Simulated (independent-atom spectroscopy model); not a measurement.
## Neutron scattering length density of Pr₃In₅

Material: Pr₃In₅, density 7.304 g/cm³ (from a DFT-relaxed cell). Calculated from tabulated bound coherent scattering lengths (real part) and cross sections, with absorption scaled as 1/v; nuclear scattering only. The compound holds a resonant absorber, so the scattering length and the 1/v rule are uncertain.

Wavelength 2.5 Å.

- Scattering length density: 1.50 × 10⁻⁶ Å⁻²
- Absorption coefficient: 6.16 cm⁻¹
- Incoherent coefficient: 0.0121 cm⁻¹
- N × coherent cross section (no crystal structure): 0.0808 cm⁻¹
- 1/e length, absorption and incoherent: 1.62 mm
- X-ray scattering length density at Cu Kα (rₑNΣf₁, Henke): 51.6 × 10⁻⁶ Å⁻²
